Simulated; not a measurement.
What does the program print for the nuclei with this input?

The cell is a computed structure from the Materials Project (it need not be an observed phase).

```yaml
crystal:
  lattice:
    - [2.951132, -4.650684, 0.0]
    - [2.951132, 4.650684, 0.0]
    - [0.0, 0.0, 7.278329]
  atoms:
    - { symbol: Na, position: [0.318637, 0.681363, 0.75] }
    - { symbol: Na, position: [0.681363, 0.318637, 0.25] }
    - { symbol: Ca, position: [0.0, 0.0, 0.5] }
    - { symbol: Ca, position: [0.0, 0.0, 0.0] }
    - { symbol: As, position: [0.648717, 0.351283, 0.75] }
    - { symbol: As, position: [0.351283, 0.648717, 0.25] }
    - { symbol: O, position: [0.753026, 0.246974, 0.557375] }
    - { symbol: O, position: [0.246974, 0.753026, 0.442625] }
    - { symbol: O, position: [0.246974, 0.753026, 0.057375] }
    - { symbol: O, position: [0.753026, 0.246974, 0.942625] }
    - { symbol: O, position: [0.773252, 0.70012, 0.75] }
    - { symbol: O, position: [0.226748, 0.29988, 0.25] }
    - { symbol: O, position: [0.29988, 0.226748, 0.75] }
    - { symbol: O, position: [0.70012, 0.773252, 0.25] }
kpoints:
  mp_grid: { grid: [4, 4, 3] }
scf:
  occupations: { method: fermi_dirac, width: 0.02 }
hamiltonian:
  xc: r2scan
  pseudopotentials: { kind: paw }
output:
  forces: true
  stress: true
  populations: true
  efg:
    quadrupole_moments_barn: { Na: 0.104, Ca: -0.0408, As: 0.311, O: -0.02558 }
    contact_densities: true
```

```sh
dft run input.yaml --threads 1 --pin off --max-ram 2560MiB --backend cpu --events-out ev --progress --plain --runs-dir out
```

Of the output, the block on the nuclei alone is shown; the set-up, the SCF iterations, energies, forces and stress are cut. One atom of each set with nearly equal values is shown.

```
--- PAW observables at the nuclei: V_zz in 10²¹ V/m², potentials from the cell's mean, atoms counted from 1 ---
  atom   1  Na V_zz =    -1.621450   η = 0.4144   by run symmetry: allowed   C_q = -4.0775 MHz
            electrostatic potential = -979.347681 V   contact ρ = 5892.567039 e/Å³
  atom   3  Ca V_zz =    -1.681373   η = 0.7309   by run symmetry: allowed   C_q = +1.6587 MHz
            electrostatic potential = -2212.922140 V   contact ρ = 41203.369776 e/Å³
  atom   5  As V_zz =    -2.874137   η = 0.9741   by run symmetry: allowed   C_q = -21.6134 MHz
            electrostatic potential = -4510.097922 V   contact ρ = 235251.289467 e/Å³
  atom   7  O  V_zz =   +13.841262   η = 0.1010   by run symmetry: allowed   C_q = -8.5611 MHz
            electrostatic potential = -620.998898 V   contact ρ = 2152.989357 e/Å³
  atom  11  O  V_zz =   +12.679931   η = 0.0293   by run symmetry: allowed   C_q = -7.8428 MHz
            electrostatic potential = -620.542318 V   contact ρ = 2152.625836 e/Å³
```

Hardware: 1 thread of Arm Neoverse V1 (aarch64; 8 cores open to the job, memory cap 2.5 GiB, no GPU), a shared host with a load of 0.2 a core. Wall time 44 s, CPU time 44 s, peak memory 1 GiB.

At this cell the r2SCAN pressure is -6 GPa, so with r2SCAN the cell would shrink if it were relaxed. The entry's cell may itself be off. The largest force is 1.0 eV/Å, so the atoms aren't at the calculated equilibrium and relaxing them would move these values.
